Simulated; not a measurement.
# Settings compared: SrCd$_{2}$Ag$_{2}$

input.yaml:

```yaml
crystal:
  lattice:
    - [2.269913, 3.9316, 0.0]
    - [-2.269913, 3.9316, 0.0]
    - [0.0, 0.0, 7.540988]
  atoms:
    - { symbol: Sr, position: [0.0, 0.0, 0.0] }
    - { symbol: Cd, position: [0.3333, 0.3334, 0.6308] }
    - { symbol: Cd, position: [0.6667, 0.6666, 0.3692] }
    - { symbol: Ag, position: [0.3333, 0.3334, 0.2508] }
    - { symbol: Ag, position: [0.6667, 0.6666, 0.7492] }
  symmetry: { tolerance: 0.0003 }
kpoints:
  mp_grid: { grid: [5, 5, 3], shift: [0, 0, 0] }
magnetization:
  spin_polarized: false
scf:
  occupations: { method: gaussian, width: 0.0166 }
hamiltonian:
  pseudopotentials: { kind: paw }
  xc: r2scan
basis:
  ecutwfc: 500
output:
  forces: true
  stress: true
  eigenvalues: true
```

The command:

```bash
dft run input.yaml --threads 1 --pin off --max-ram 2560MiB --backend cpu --events-out ev --progress --plain --runs-dir out
```

Origin of the cell: a known structure type with other elements, at an estimated volume, so it need not be a known compound.

Output of this run (shortened):

```
Warning: the atoms were moved onto the symmetric positions of the space group found under crystal.symmetry.tolerance 3.0e-4 (fractional; no operation is sought that the atoms, as they stand i […]
Pseudopotentials: kind: paw
Pseudopotential: Sr, paw, valence charge 10, recommended cutoff 500 eV (meta_gga), Sr.paw
Pseudopotential: Cd, paw, valence charge 20, recommended cutoff 500 eV (meta_gga), Cd.paw
Pseudopotential: Ag, paw, valence charge 19, recommended cutoff 500 eV (meta_gga), Ag.paw
Functional definition: r2SCAN
  exchange = r2scan_x(k0 = k0, k1 = k1, a1 = a1)
  correlation = r2scan_c
Crystal: 5 atoms, lattice volume = 134.597 Å³
Basis set: ecut = 500 eV, 3381 PW (Γ), exchange–correlation on 144×144×240 points (64 copies of the dense FFT grid, shifted against one another)
Bands: 53, of which v1, the nominal top of the filled ones, is band 44 counted from 1 (43 counted from 0)
[… 12 lines left out …]
Initial density: superposition of atomic densities (neutral atoms: chi_scale 0, normalization atom), corrected by the library's trained network
Functional: x = r2scan, c = r2scan; τ floored in thin density (d = 2e-4 eV/Å³)
SCF iter   1: F=—  HF=-35299.586105 eV  Δρ=5.92e-3  dr2=5.12e-2  dr2_τ=1.87e-2
SCF iter   2: F=—  HF=-35299.642599 eV  Δρ=6.67e-3  dr2=5.09e-2  dr2_τ=2.98e-3  defer=40
SCF iter   3: F=—  HF=-35299.636079 eV  Δρ=2.83e-3  dr2=1.16e-2  dr2_τ=5.75e-4  defer=40
SCF iter   4: F=—  HF=-35299.633955 eV  Δρ=8.66e-4  dr2=1.73e-3  dr2_τ=2.86e-5  defer=31
SCF iter   5: F=—  HF=-35299.634155 eV  Δρ=6.13e-4  dr2=6.61e-4  dr2_τ=2.48e-5  defer=34
SCF iter   6: F=—  HF=-35299.634032 eV  Δρ=1.43e-4  dr2=3.41e-5  dr2_τ=9.88e-7  defer=22
SCF iter   7: F=—  HF=-35299.633983 eV  Δρ=5.56e-5  dr2=7.47e-6  dr2_τ=2.01e-7  defer=22
SCF iter   8: F=—  HF=-35299.633985 eV  Δρ=3.73e-5  dr2=1.67e-6  dr2_τ=8.01e-8  defer=22
SCF iter   9: F=—  HF=-35299.633985 eV  Δρ=1.22e-5  dr2=4.64e-7  dr2_τ=1.23e-8  defer=22
SCF iter  10: F=-35299.633985 eV  HF=-35299.633985 eV  Δρ=5.21e-6  dr2=4.56e-8  dr2_τ=3.31e-9
SCF 1 converged in 10 iterations: F = -35299.633985 eV  dr2 = 4.56e-8
SCF converged after 10 iterations
Free energy (F): -35299.633985 eV
Harris-Foulkes:  -35299.633985 eV  (|F-HF|=1.07e-8)
Internal energy: -35299.633235 eV  (E = F + TS)
E sigma→0 (E₀):  -35299.633610 eV
Entropy (-TS):   -0.000750 eV (-0.150 meV/atom)
Fermi energy:    10.666103 eV
--- Per-component energies (eV) ---
  E_band       = -1834.128259
  E_kinetic    = 2313.605548
  E_local      = -14886.155329  (includes V_loc(G=0)·N_el)
  E_nonlocal   = 426.675271
  E_hartree    = 6719.795859
  E_xc         = -857.410379
  E_vxc        = -1198.409424  (∫ρ·V_xc dr)
  E_paw        = -18768.530199  (= ΣΔE_a)
  E_vpaw       = -2013.370386  (= ΣTr[D̂ρ^β])
  E_aug_tail   = 0.000128  (compensation charges beyond the density's cutoff)
  E_vtau       = 83.931853  (kinetic-family band-sum trace: ∫τ·v_τ [+ j·A + Jᵃ·Aᵃ] dr)
  E_ewald      = -10245.319934
  E_core_change = -2.294199  (= ΣΔE_core)
  E_smearing   = -0.000750  (= −TS)
  Σ components = -35299.633985   (vs F -35299.633985, Δ=0.00e0)
--- Forces (eV/Å), atoms counted from 1 ---
  atom   1  Sr    -0.000000     0.000000     0.000000
  atom   2  Cd    -0.000000     0.000000     0.040775
  atom   3  Cd     0.000000    -0.000000    -0.040775
  atom   4  Ag     0.000000     0.000000     0.155706
  atom   5  Ag    -0.000000    -0.000000    -0.155706
  max |Σ_I F_I| component: 2.78e-17 eV/Å
--- Stress (GPa, compression-positive) ---
        0.945551      -0.000000      -0.000000
       -0.000000       0.945551       0.000000
       -0.000000       0.000000       0.947547
  P = ⅓ Tr σ = 0.9462 GPa (9.462 kbar)
```

The same input was run again with these changes:

1. `scf.occupations.method` gaussian → fermi_dirac; `scf.occupations.width` 0.0166 → 0.1; `scf.convergence.dr2_threshold` default → 1.0e-06
2. `scf.mixing.algorithm` default → broyden; `scf.mixing.beta` default → 0.1; `scf.mixing.ndim` default → 4
3. `kpoints.mp_grid.grid` [5, 5, 3] → [2, 2, 2]; typed moments: none
4. `basis.ecutwfc` 500 → "40 Ry/bohr"; `scf.max_iter` default → 75

```csv
run,end,SCF iterations,P (GPa),max force component (eV/Å),moment (μB),ΔE(σ→0) (meV/atom)
base,converged,10,0.95,0.156,–,0
1,converged,7,0.96,0.173,–,0.31
2,converged,20,0.95,0.156,–,0.00
3,converged,8,1.03,0.471,–,-172.61
4,input refused,0,–,–,–,–
```

Energies are compared only where functional, datasets, charge and starting cell are the same.

Not properties of the system: run 3 (too coarse or loose: `kpoints.mp_grid.grid` = [2, 2, 2]).

Caveats of the base run: the k mesh is coarse if the cell is a metal.

Run 1: the SCF threshold is loose for forces.

The base run ran for 26 s of wall time on 1 CPU thread(s) of a shared host, from the program's own first density.
